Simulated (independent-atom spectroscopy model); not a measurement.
# Li₂Nd₂Ge₃: electron-excited X-ray lines

Material: Li₂Nd₂Ge₃, density 6.077 g/cm³ (from a cell in the Crystallography Open Database). Calculated thin-foil intensities (RBEB ionisation, xraylib yields and rates) for an ideal detector. Only a fixed set of main lines is modelled (Kα, Kβ; from Sc Lℓ, Lη, Lα, Lβ1-4,6,15, Lγ1-3; from Gd Mα and Mβ, which are rough), and Siegbahn partners within 80 eV are merged at their weighted mean. Lines under 0.5 % are left out.

Conditions: 60 keV beam, spectrum up to 20 keV.

```tsv
energy (keV)	assignment	relative intensity
1.037	Ge Lℓ	4.9
1.068	Ge Lη	1.9
1.188	Ge Lα1,2	100.0
1.219	Ge Lβ1	42.2
1.291	Ge Lβ3,4	5.4
4.633	Nd Lℓ	2.0
5.146	Nd Lη	0.61
5.228	Nd Lα1,2	51.4
5.722	Nd Lβ1	22.1
5.723	Nd Lβ4	3.3
5.829	Nd Lβ3	4.9
6.090	Nd Lβ2,15	8.5
6.604	Nd Lγ1	3.8
6.894	Nd Lγ2,3	2.0
9.876	Ge Kα1,2	59.0
10.980	Ge Kβ1,3	8.5
```

Problem. How do the shares of the listed intensity compare with the atomic fractions?

Solution. Ge: 69.2 % of the intensity, 42.9 % of the atoms; Nd: 30.8 % of the intensity, 28.6 % of the atoms. Ionisation cross sections and fluorescence yields differ from line to line. No peak is listed for Li (not excited, outside the range or under the cut).
